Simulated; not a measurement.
SrF₂ (fluorite, Fm-3m) at seven volumes, plane-wave PAW LDA, scaled uniformly. One row is withheld.

```
V (Å³/atom)  P (GPa)  gap on the k-mesh (eV)
-----------  -------  ----------------------
13.772         10.04                    7.50
14.226             ?                       ?
14.680          2.80                    7.15
15.134          0.01                    6.98
15.588         -2.35                    6.81
16.042         -4.33                    6.65
16.496         -6.01                    6.50
```

Q: Fit the shown pressures and predict the withheld one.

A: P = (3/2)B₀(x^(7/2) − x^(5/2))[1 + (3/4)(B′ − 4)(x − 1)] with x = (V₀/V)^(2/3). Least squares on the six rows gives V₀ = 15.136 Å³/atom, B₀ = 85.3 GPa, B′ = 4.66. At V = 14.226, x = 1.0422 and P = 6.11 GPa. The run itself gave 6.11 GPa.

Q: Do the same for the gap.

A: A parabola in y = ln(V/V₀) gives E_g = 6.98 + (-5.6)y + (0)y² eV; at y = -0.0620 that is 7.32 eV. The run gave 7.33 eV.

The cell was relaxed with LDA under the symmetry of its start; phonons on a q-mesh show no instability. Spin–orbit coupling is left out wherever it is not named.

Potentials: the later of the program's two PAW sets.
